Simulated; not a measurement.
# Yb$_{2}$HgF$_{2}$: settings compared

The input file (plane waves):

```yaml
crystal:
  lattice:
    - [4.170483, 0.0, 0.0]
    - [2.085242, -7.864355, 0.0]
    - [0.0, 0.0, -6.48184]
  atoms:
    - { symbol: Yb, position: [0.30247, 0.39506, 0.47018] }
    - { symbol: Yb, position: [0.69753, 0.60494, 0.97018] }
    - { symbol: Yb, position: [0.47879, 0.04242, 0.77876] }
    - { symbol: Yb, position: [0.52121, 0.95758, 0.27876] }
    - { symbol: Hg, position: [0.09896, 0.80208, 0.60448] }
    - { symbol: Hg, position: [0.90104, 0.19792, 0.10448] }
    - { symbol: F, position: [0.06721, 0.86558, 0.0] }
    - { symbol: F, position: [0.93279, 0.13442, 0.5] }
    - { symbol: F, position: [0.32152, 0.35696, 0.98907] }
    - { symbol: F, position: [0.67848, 0.64304, 0.48907] }
  symmetry: { tolerance: 0.0003 }
kpoints:
  mp_grid: { grid: [5, 5, 3], shift: [0, 0, 0] }
magnetization:
  spin_polarized: false
scf:
  occupations: { method: fermi_dirac }
hamiltonian:
  pseudopotentials: { kind: paw }
  xc: r2scan
  hubbard:
    projectors: all-electron-ortho-atomic
    sites: [{ species: Hg, l: d, u_eff: 6.33 }]
basis:
  ecutwfc: 500
output:
  forces: true
  stress: true
  eigenvalues: true
  write_density: true
  write_potential: true
  elf: true
  volumetric_format: npy
```

Launch command:

```bash
dft run input.yaml --threads 1 --pin off --max-ram 2560MiB --backend cpu --events-out ev --progress --plain --runs-dir out
```

Origin of the cell: a known structure type with other elements, at an estimated volume, so it need not be a known compound.

The smearing width isn't typed, so it takes its default of 0.1 eV.

Output of this run (shortened):

```
Yb: projections on atomic orbitals take those of the free atom [Kr 4d10] 4f14 5s2 5p6 5d0 6s2, of charge +0.00 (hamiltonian.pseudopotentials.projection_atoms); the dataset's partial waves lea […]
Hg: projections on atomic orbitals take those of the free atom [Kr 4d10 4f14] 5s2 5p6 5d10 6s2, of charge +0.00 (hamiltonian.pseudopotentials.projection_atoms); the dataset's partial waves le […]
F: projections on atomic orbitals take those of the free atom [He] 2s2 2p5, of charge +0.00 (hamiltonian.pseudopotentials.projection_atoms); the dataset's partial waves leave at most 1.6e-8 o […]
Pseudopotentials: kind: paw
Pseudopotential: Yb, paw, valence charge 24, recommended cutoff 500 eV (meta_gga), Yb.paw
Pseudopotential: Hg, paw, valence charge 20, recommended cutoff 500 eV (meta_gga), Hg.paw
Pseudopotential: F, paw, valence charge 7, recommended cutoff 500 eV (meta_gga), F.paw
Functional definition: r2SCAN
  exchange = r2scan_x(k0 = k0, k1 = k1, a1 = a1)
  correlation = r2scan_c
Crystal: 10 atoms, lattice volume = 212.592 Å³
[… 14 lines left out …]
Initial density: superposition of atomic densities (chi_scale 0.1, normalization cell, long waves of neutral atoms under a Hubbard term (reshape's long-wave potential 0.84 eV rms, cloud 1.89 Å wide))
Functional: x = r2scan, c = r2scan; τ floored in thin density (d = 2e-4 eV/Å³)
SCF iter   1: F=—  HF=-86143.606884 eV  Δρ=3.18e-1  dr2=3.04e2  dr2_τ=2.41e0  defer=3
SCF iter   2: F=—  HF=-86314.619442 eV  Δρ=2.05e-1  dr2=5.70e1  dr2_τ=4.54e0  defer=25
SCF iter   3: F=—  HF=-86210.412027 eV  Δρ=1.80e-1  dr2=4.27e1  dr2_τ=4.30e-1  defer=42
SCF iter   4: F=—  HF=-86125.989916 eV  Δρ=9.92e-2  dr2=1.91e1  dr2_τ=2.33e-1  defer=34
SCF iter   5: F=—  HF=-86126.793799 eV  Δρ=2.62e-1  dr2=2.03e2  dr2_τ=3.55e-1  defer=26  recentre
[… 16 lines left out …]
SCF iter  22: F=—  HF=-86121.302323 eV  Δρ=4.01e-5  dr2=4.55e-6  dr2_τ=1.02e-7  defer=38
SCF iter  23: F=—  HF=-86121.302324 eV  Δρ=3.90e-5  dr2=3.85e-6  dr2_τ=5.28e-8  defer=38
SCF iter  24: F=—  HF=-86121.302324 eV  Δρ=3.90e-5  dr2=3.73e-6  dr2_τ=1.06e-8  defer=38
SCF iter  25: F=—  HF=-86121.302324 eV  Δρ=1.30e-5  dr2=4.17e-7  dr2_τ=7.46e-9  defer=38
SCF iter  26: F=-86121.302324 eV  HF=-86121.302324 eV  Δρ=4.11e-6  dr2=3.83e-8  dr2_τ=4.84e-10
SCF 1 converged in 26 iterations: F = -86121.302324 eV  dr2 = 3.83e-8
SCF converged after 26 iterations
Free energy (F): -86121.302324 eV
Harris-Foulkes:  -86121.302324 eV  (|F-HF|=4.53e-8)
Internal energy: -86121.099880 eV  (E = F + TS)
E sigma→0 (E₀):  -86121.201102 eV
Entropy (-TS):   -0.202444 eV (-20.244 meV/atom)
Fermi energy:    12.245698 eV
--- Per-component energies (eV) ---
  E_band       = -940.720779
  E_kinetic    = 3453.958847
  E_local      = -32609.482341  (includes V_loc(G=0)·N_el)
  E_nonlocal   = 2657.085126
  E_hartree    = 14099.830742
  E_xc         = -1373.097960
  E_vxc        = -1957.345075  (∫ρ·V_xc dr)
  E_hubbard    = 0.533569  (on-site DFT+U / exact-exchange correction)
  E_vhub       = -61.694532  (the Hubbard potential's part of the band-sum identity)
  E_paw        = -50229.583892  (= ΣΔE_a)
  E_vpaw       = -754.313115  (= ΣTr[D̂ρ^β])
  E_aug_tail   = 0.004927  (compensation charges beyond the density's cutoff)
  E_vtau       = 131.433606  (kinetic-family band-sum trace: ∫τ·v_τ [+ j·A + Jᵃ·Aᵃ] dr)
  E_ewald      = -22123.322301
  E_core_change = 2.973404  (= ΣΔE_core)
  E_smearing   = -0.202444  (= −TS)
  Σ components = -86121.302324   (vs F -86121.302324, Δ=0.00e0)
[… 7 lines left out …]
  atom   7  F     -0.000000     0.862841    -0.939024
  atom   8  F      0.000000    -0.862841    -0.939024
  atom   9  F      0.000000    -1.492231     0.899268
  atom  10  F     -0.000000     1.492231     0.899268
  max |Σ_I F_I| component: 2.65e-5 eV/Å
--- Stress (GPa, compression-positive) ---
       -0.512503      -0.000000       0.000000
       -0.000000       2.995836      -0.000000
        0.000000      -0.000000       3.939546
  P = ⅓ Tr σ = 2.1410 GPa (21.410 kbar)
Occupation matrices written to <dir>
```

The same input was run again with these changes:

1. `scf.mixing.preconditioner` default → kerker_dos; `kpoints.mp_grid.grid` [5, 5, 3] → [6, 6, 4]; `hamiltonian.hubbard` { projectors: all-electron-ortho-atomic, sites: [{ species: Hg, l: d, u_eff: 6.33 }] } → { sites: [{ species: Yb, l: f, u_eff: 5.0 }], double_counting: fll }
2. `basis.ecutrho_ratio` default → 8
3. `kpoints.mp_grid.shift` [0, 0, 0] → [0.5, 0.5, 0.5]; `basis.ecutwfc` 500 → "400 eV"; `accuracy` default → low
4. `kpoints.mp_grid.grid` [5, 5, 3] → [0, 5, 3]; `scf.max_iter` default → 50

```
 run            end  SCF iterations  P (GPa)  max force component (eV/Å)  moment (μB)  ΔE(σ→0) (meV/atom)
base      converged              26     2.14                       1.492            –                   0
   1      converged              14     2.15                       1.441            –                   –
   2      converged              26     2.14                       1.492            –                0.00
   3      converged              29     2.17                       1.522            –                4.15
   4  input refused               0        –                           –            –                   –
```

Energies are compared only where functional, datasets, charge and starting cell are the same.

Not properties of the system: run 3 (too coarse or loose: `accuracy` = low).

Caveats of the base run: no spin polarisation, so a magnetic state may lie lower; no spin-orbit coupling, though heavy elements are present; the k mesh is coarse if the cell is a metal.

Run 3: the cutoff lies below the datasets' advice; the k mesh keeps only part of the crystal's symmetry.

The base run took 3 min on 1 thread of AMD EPYC 7R13 Processor (Zen 3) (shared host), peak memory 1.3 GiB, from the program's own first density.
